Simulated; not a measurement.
A starting guess for HfO$_{2}$:

```xyz
3
Lattice="1.3298 0.7678 5.1488 -1.3298 0.7678 5.1488 0.0000 -1.5355 5.1488" Properties=species:S:1:pos:R:3 pbc="T T T"
Hf     0.0000     0.0000     0.0000
O      0.0000     0.0000    11.6202
O      0.0000     0.0000     8.9743
```

### Question
What pressure and largest force component does PBE (plane waves, PAW) find here?

### Answer
71.3 GPa and 0.95 eV/Å.

### Question
Cell and atoms are relaxed under the start's symmetry. What changes?

### Answer
The volume grows by 50.2 % and the energy changes by -1199 meV/atom; space group R3m. Structure at the end of this first relaxation, on a 10×10×10 k-mesh:
```xyz
3
Lattice="1.5594 0.9003 5.6223 -1.5594 0.9003 5.6223 0.0000 -1.8007 5.6223" Properties=species:S:1:pos:R:3 pbc="T T T"
Hf     0.0000     0.0000    -0.0005
O      0.0000     0.0000    12.4093
O      0.0000     0.0000    10.0799
```

The cell is a constructed one: a structure type filled with these elements; neither database checked (COD, Materials Project) lists it. It is not the phase usual at ambient conditions (monoclinic, space group No. 14). The PBE relaxation kept the symmetry of its start; whether a distortion lowers the energy is not shown. No spin polarisation was allowed. A crystal of weakly bound layers computed without a dispersion correction: the cell and the soft elastic constants depend strongly on that. Scalar-relativistic: spin–orbit coupling is off unless named, which matters more the heavier the elements.

Potentials: the later of the program's two PAW sets.
